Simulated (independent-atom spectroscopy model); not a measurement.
## Ce₂SeF₄: calculated X-ray and electron spectroscopy data

Density 6.359 g/cm³ (from a DFT-relaxed cell); formula mass 435 g/mol; mass fractions Ce 64.4 %, Se 18.1 %, F 17.5 %.

**Photon attenuation.** Computed as the mass-weighted sum of elemental attenuation coefficients from the Elam tables.

| hν (keV) | μ/ρ (cm²/g) | half-value layer (mm) | photo (%) | coherent (%) | incoherent (%) |
| --- | --- | --- | --- | --- | --- |
| 15 | 65.16 | 0.0167 | 97.5 | 2.3 | 0.1 |
| 17.3 | 44.57 | 0.0245 | 96.9 | 2.9 | 0.2 |
| 20 | 30.27 | 0.0360 | 96.1 | 3.6 | 0.3 |
| 30 | 10.18 | 0.107 | 92.8 | 6.1 | 1.1 |
| 40 | 4.710 | 0.231 | 89.0 | 8.6 | 2.4 |
| 100 | 1.714 | 0.636 | 88.0 | 5.3 | 6.7 |
| 511 | 0.09446 | 11.5 | 18.1 | 4.6 | 77.3 |
| 552 | 0.08864 | 12.3 | 16.0 | 4.2 | 79.8 |
| 631 | 0.08002 | 13.6 | 12.9 | 3.6 | 83.5 |
| 661.7 | 0.07732 | 14.1 | 11.9 | 3.4 | 84.7 |

**X-ray fluorescence.** Simulated primary fluorescence of a thick homogeneous sample (Sherman equation, xraylib cascade cross sections); no secondary enhancement or detector response. Only a fixed set of main lines is modelled (Kα, Kβ; from Sc Lℓ, Lη, Lα, Lβ1-4,6,15, Lγ1-3; from Gd Mα and Mβ, which are rough), and Siegbahn partners within 80 eV are merged at their weighted mean. Lines under 1 keV or 0.3 % are left out.

Conditions: 15 keV photons, incidence 45°, take-off 45° from the surface.

| energy (keV) | assignment | relative intensity | depth (μm) |
| --- | --- | --- | --- |
| 4.289 | Ce Lℓ | 0.34 | 2.6 |
| 4.838 | Ce Lα1,2 | 11.4 | 3.4 |
| 5.263 | Ce Lβ1 | 7.8 | 4.0 |
| 5.276 | Ce Lβ4 | 1.5 | 4.1 |
| 5.363 | Ce Lβ3 | 2.3 | 4.2 |
| 5.613 | Ce Lβ2,15 | 2.5 | 4.6 |
| 6.054 | Ce Lγ1 | 0.87 | 2.7 |
| 6.335 | Ce Lγ2,3 | 0.51 | 2.4 |
| 11.208 | Se Kα1,2 | 100.0 | 6.5 |
| 12.494 | Se Kβ1,3 | 17.7 | 7.7 |
| 12.652 | Se Kβ2 | 0.99 | 7.8 |

The depth is the 1/e sampling depth of each line in this geometry.

**Photoelectron survey.** Simulated survey. Each area is atoms × Dirac-Hartree-Slater cross section × dipole angular factor (unpolarised light) × TPP-2M mean free path, with flat transmission and tabulated elemental binding energies, so there are no chemical shifts. The TPP-2M gap parameter is set to 0, which shortens the paths if the solid is an insulator. At this photon energy non-dipole terms are ignored and TPP-2M is extrapolated. Listed are full shells bound by more than 14 eV, with kinetic energy above 150 eV and area above 1 % of the strongest (a doublet is listed only if both partners pass the cuts on binding and kinetic energy, and then whole if its stronger partner passes 1 %); Auger lines and the 2s levels of N, O and F are left out, and shallow levels are bands in real solids.

Conditions: photon energy 5414.7 eV, 54.7° between source and analyser.

Peaks as binding energy (eV) (assignment, relative intensity): 17.0 (Ce 5p3/2, 3.9), 19.8 (Ce 5p1/2, 2.2), 37.8 (Ce 5s, 2.7), 109.0 (Ce 4d, 21.5), 160.7 (Se 3p3/2, 6.1), 166.5 (Se 3p1/2, 3.3), 206.5 (Ce 4p3/2, 24.7), 223.2 (Ce 4p1/2, 13.8), 229.6 (Se 3s, 6.5), 291.0 (Ce 4s, 14.0), 685.4 (F 1s, 24.2), 883.8 (Ce 3d5/2, 60.8), 902.4 (Ce 3d3/2, 43.8), 1187.0 (Ce 3p3/2, 100.0), 1274.0 (Ce 3p1/2, 54.3), 1433.9 (Se 2p3/2, 37.6), 1436.0 (Ce 3s, 46.9), 1474.3 (Se 2p1/2, 20.3), 1652.0 (Se 2s, 31.1).
